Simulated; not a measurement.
Bulk crystal (ZrOs) after relaxation:

```cif
data_structure
_symmetry_space_group_name_H-M 'Pm-3m'
_symmetry_Int_Tables_number 221
_cell_length_a 3.2822
_cell_length_b 3.2822
_cell_length_c 3.2822
_cell_angle_alpha 90.000
_cell_angle_beta 90.000
_cell_angle_gamma 90.000
_cell_volume 35.36
loop_
_atom_site_label
_atom_site_type_symbol
_atom_site_symmetry_multiplicity
_atom_site_Wyckoff_symbol
_atom_site_fract_x
_atom_site_fract_y
_atom_site_fract_z
_atom_site_occupancy
Zr1 Zr 1 b 0.50000 0.50000 0.50000 1
Os1 Os 1 a 0.00000 0.00000 0.00000 1
```

Miller indices refer to the conventional cell of Pm-3m (No. 221), a = 3.282 Å, b = 3.282 Å, c = 3.282 Å, α = 90.00°, β = 90.00°, γ = 90.00°.

The (100) slab of 8 planes, 11.5 Å thick with 15 Å of vacuum as cut; outer planes Os (top) and Zr (bottom).

Computed with DFT PBE, scalar-relativistic, plane waves, PAW. Cutoff 420 eV; k points 11×11×1 on the computed 8-atom cell (Γ-centred); Gaussian smearing, width 0.10 eV; no spin polarisation. The cell repeats along c with a dipole correction in the vacuum.

The work function read from the bulk's Fermi level differs by 0.20 eV, so the slab's middle doesn't match the bulk reference (too thin, or relaxed to another structure or magnetic state).

With the atoms at the bulk's places:

```
Surface energy (mean of both faces)   : 3.33 J/m²
Work function                         : 4.39 eV (top), 4.07 eV (bottom)
Dipole of the slab along +c, per cell : -0.02 e·Å
```

(1) What changes when all atoms relax within this surface cell and its symmetry?

Spin-orbit coupling is left out, which matters for the bands of heavy elements. In some of the runs charge leaks into the vacuum, so their work functions can be off.

Results:

(1) The energy falls by 0.383 J/m² a face, and the largest move is 0.26 Å.

```json
{"Surface energy (mean of both faces)": "2.95 J/m²", "Work function": "4.37 eV (top), 4.05 eV (bottom)", "Dipole of the slab along +c, per cell": "-0.02 e·Å"}
```

| plane (bottom to top) | atoms | spacing to next, bulk (Å) | relaxed (Å) | change (%) |
| --- | --- | --- | --- | --- |
| 1 | Zr | 1.641 | 1.516 | -7.6 |
| 2 | Os | 1.641 | 1.738 | +5.9 |
| 3 | Zr | 1.641 | 1.587 | -3.3 |
| 4 | Os | 1.641 | 1.704 | +3.8 |
| 5 | Zr | 1.641 | 1.529 | -6.8 |
| 6 | Os | 1.641 | 1.765 | +7.6 |
| 7 | Zr | 1.641 | 1.300 | -20.8 |
| 8 | Os |  |  |  |

Wall-clock times, where recorded: PBE cell relaxation (2 atoms), 21 s; PBE single point (2 runs, 2 to 8 atoms), 0.97 to 44 s each; PBE relaxation (8 atoms), 4.6 min. They ran on one thread of Arm Neoverse V1 or Intel Xeon 6975P-C (Granite Rapids), where recorded. The times give a sense of scale, and aren't a controlled comparison. Some hosts were shared, so the times are rough. The program was a development build.
